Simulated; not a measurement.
MnO2 (rutile, space group No. 136) under volume change, the unnamed program at the r²SCAN level (PAW), shape and atoms relaxed at each volume.

```
V (Å³/atom)  E − E(relaxed) (meV/atom)  P (GPa)  gap on the k-mesh (eV)
-----------  -------------------------  -------  ----------------------
8.337                             71.0    30.16                    0.26
8.612                                ?        ?                       ?
8.887                              7.0     8.40                    0.35
9.162                              0.0     0.01                    0.38
9.436                              6.2    -7.03                    0.39
9.711                             23.5   -12.91                    0.36
9.986                                ?        ?                       ?
```

Problem. What belongs in the gaps?

Solution. 
- 9.986, E − E(relaxed) (meV/atom): 49.9
- 9.986, P (GPa): -17.78
- 9.986, gap on the k-mesh (eV): 0.32
- 8.612, E − E(relaxed) (meV/atom): 29.7
- 8.612, P (GPa): 18.36
- 8.612, gap on the k-mesh (eV): 0.31

Problem. What does a third-order Birch–Murnaghan fit give for V₀, B₀ and B′?

Solution. V₀ = 9.16 Å³/atom, B₀ = 255 GPa, B′ = 4.8.

Space group P4_2/mnm (rutile). The cell was relaxed with r²SCAN under the symmetry of its start, as lowered by the spin order. The final state is antiferromagnetic, chosen from 5 collinear starts compared on coarse meshes (ties went to the first, and starts can fall back to one state), not a proven ground state. Textbook magnetic order: helical. Other orbital occupations within this spin state were not tried. No Hubbard U is applied.

Potentials: the later of the program's two PAW sets.
